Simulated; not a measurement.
Phonon spectrum of La2NO2

These are results of DFT PBE, scalar-relativistic, plane waves, PAW, not measurements. Cutoff 420 eV, 10×6×6 k-points (Γ-centred), Gaussian smearing of 0.01 eV. No spin polarisation. Phonons by linear response, acoustic sum rule imposed.

Equilibrium structure at this level:
```xyz
10
Lattice="3.9964 0.0184 -0.0583 -0.4548 6.8340 0.0255 -0.9653 -0.9382 6.9220" Properties=species:S:1:pos:R:3 pbc="T T T"
La    2.0415    5.9403    1.8063
La    0.5348   -0.0261    5.0829
La    2.3398    3.6210    5.0017
La    0.2364    2.2932    1.8876
N     3.8744    0.6752    0.1158
N    -1.2981    5.2390    6.7735
O     2.0553    5.7390    4.1505
O     0.5210    0.1751    2.7387
O     2.2374    3.5061    2.2616
O     0.3389    2.4081    4.6277
```

It was reached by relaxing an invented guess, and it needn't be the stable form of this composition. The q mesh is coarse, so values between its points are rough.

Force constants from linear response on a 2×1×1 q mesh.

Question: Is the structure dynamically stable on the q mesh?

Answer: Yes, on this mesh: no mode is imaginary. Between the mesh points the interpolation dips to 99i cm⁻¹.

Question: Give the frequencies (cm⁻¹) at the zone-boundary points of high symmetry (interpolated where a point lies off the q mesh).

Answer:
```csv
point,q,frequencies
X,0.000 0.000 -0.500,23 29 47 49 53 72 76 87 90 120 148 155 182 183 214 215 255 284 314 319 327 336 341 381 386 400 438 503 532 898
Y,0.000 -0.500 0.000,67i 19i 14 36 48 74 93 99 106 123 125 171 182 192 204 230 271 271 290 293 338 339 365 366 401 409 418 503 539 898
Z,-0.500 0.000 0.000,15 55 68 89 106 108 132 134 135 154 161 168 192 198 203 222 253 276 307 310 327 349 360 369 424 444 455 504 533 903
R2,-0.500 0.500 0.500,41i 35i 56 86 99 116 122 127 128 149 154 175 181 197 212 224 250 264 303 321 354 361 401 403 419 426 426 491 524 904
T2,-0.500 0.500 0.000,48i 56 58 82 103 104 123 129 136 147 160 172 180 197 208 213 275 277 316 318 340 350 374 402 415 425 430 502 529 904
U2,-0.500 0.000 0.500,16i 44 91 94 106 112 121 126 130 140 156 172 187 200 204 227 236 255 289 331 342 357 365 403 418 435 449 506 525 903
V2,0.000 0.500 -0.500,99i 42i 29i 33 40 79 80 94 102 104 147 167 184 187 202 235 239 284 293 323 332 356 358 384 389 413 419 502 530 898
```

The PBE phonon run behind this took 22 min (wall time) on 3 threads of Intel Xeon 6975P-C (Granite Rapids), with a peak memory of 5.1 GiB. Command: `dft run input.yaml --threads 3 --pin off --max-ram 7680MiB --backend cpu --events-out ev --progress --plain --runs-dir out`. The host was shared, so the time is rough. The program was a development build.
